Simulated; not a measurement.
With PBEsol (plane waves, PAW), SnMo₂C in the hexagonal phase (P6_3/mmc; Sn on 2d, Mo on 4f, C on 2a) relaxes to a = 3.158 Å, c = 13.373 Å. Sn has 12 nearest neighbours from 2.90 Å (anticuboctahedral); C has 6 nearest neighbours from 2.12 Å (octahedral). Against the elements it lies at -62 meV/atom, with no fitted shifts.

Electronic character: metallic (no gap). Gap from PBEsol with spin–orbit coupling: none (metallic).

The bulk modulus is 200 GPa. The relaxed-ion elastic constants in GPa are C11 = 286, C12 = 158, C13 = 147, C33 = 329, C44 = 54.0. The elastic constants imply a Debye temperature near 360 K.

The start of the workflow was typed in or built on a structure type; neither database checked (COD, Materials Project) lists it. Its standing as an ambient phase is unchecked. Symmetry was held in the PBEsol relaxation; its stability against distortions is not shown here. No spin polarisation was allowed. As this level gives no gap, shear constants depend on the k-mesh and smearing (Fermi–Dirac, 0.1 eV here). The references are the lowest solids computed at this level, not always the standard phases. Spin–orbit coupling is left out wherever it is not named.

Potentials: the earlier of the program's two PAW sets. The files were generated under PBE; for other functionals the program regenerates the frozen cores, and for LDA and PBEsol the local potential too.
